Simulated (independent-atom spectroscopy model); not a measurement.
## X-ray reflectivity of BN / WO₃ / SrTiO₃

Calculated: specular X-ray reflectivity by Parratt recursion with Névot-Croce roughness and Henke factors; no beam divergence or background; θ is the grazing angle of incidence, not 2θ. Photon energy 8047.8 eV; layers from the top.

```
 layer  density (g/cm³)  thickness (nm)  roughness of its top (nm)
    BN             1.97            31.9                       0.37
   WO₃             6.48            27.6                       0.91
SrTiO₃             5.12       substrate                       0.11
```

| θ (°) | log₁₀ R |
| --- | --- |
| 0.07 | 0.00 |
| 0.09 | 0.00 |
| 0.11 | 0.00 |
| 0.13 | 0.00 |
| 0.15 | 0.00 |
| 0.17 | 0.00 |
| 0.19 | 0.00 |
| 0.21 | -0.02 |
| 0.23 | -0.11 |
| 0.25 | -0.06 |
| 0.27 | -0.06 |
| 0.29 | -0.13 |
| 0.31 | -0.24 |
| 0.33 | -0.32 |
| 0.35 | -0.61 |
| 0.37 | -1.09 |
| 0.39 | -1.46 |
| 0.41 | -1.68 |
| 0.43 | -1.56 |
| 0.45 | -1.60 |
| 0.47 | -1.71 |
| 0.49 | -1.86 |
| 0.51 | -2.27 |
| 0.53 | -2.67 |
| 0.55 | -2.37 |
| 0.57 | -2.26 |
| 0.59 | -2.29 |
| 0.61 | -2.36 |
| 0.63 | -2.63 |
| 0.65 | -3.27 |
| 0.67 | -3.12 |
| 0.69 | -2.78 |
| 0.71 | -2.75 |
| 0.73 | -2.82 |
| 0.75 | -2.94 |
| 0.77 | -3.32 |
| 0.79 | -4.09 |
| 0.81 | -3.40 |
| 0.83 | -3.12 |
| 0.85 | -3.16 |
| 0.87 | -3.31 |
| 0.89 | -3.48 |
| 0.91 | -3.95 |
| 0.93 | -4.76 |
| 0.95 | -3.69 |
| 0.97 | -3.43 |
| 0.99 | -3.52 |
| 1.01 | -3.78 |
| 1.03 | -3.99 |
| 1.05 | -4.50 |
| 1.07 | -5.34 |
| 1.09 | -4.00 |
| 1.11 | -3.72 |
| 1.13 | -3.83 |
| 1.15 | -4.20 |
| 1.17 | -4.49 |
| 1.19 | -4.81 |
| 1.21 | -5.47 |
| 1.23 | -4.35 |
| 1.25 | -4.01 |

The reflectivity stays below one half from 0.33° on. Away from its ends the grid shows 8 minima deeper than 0.02 in log₁₀ R, and log₁₀ R is -4.0 at 1.25°. Above the critical angle this step would barely resolve the fastest fringes.
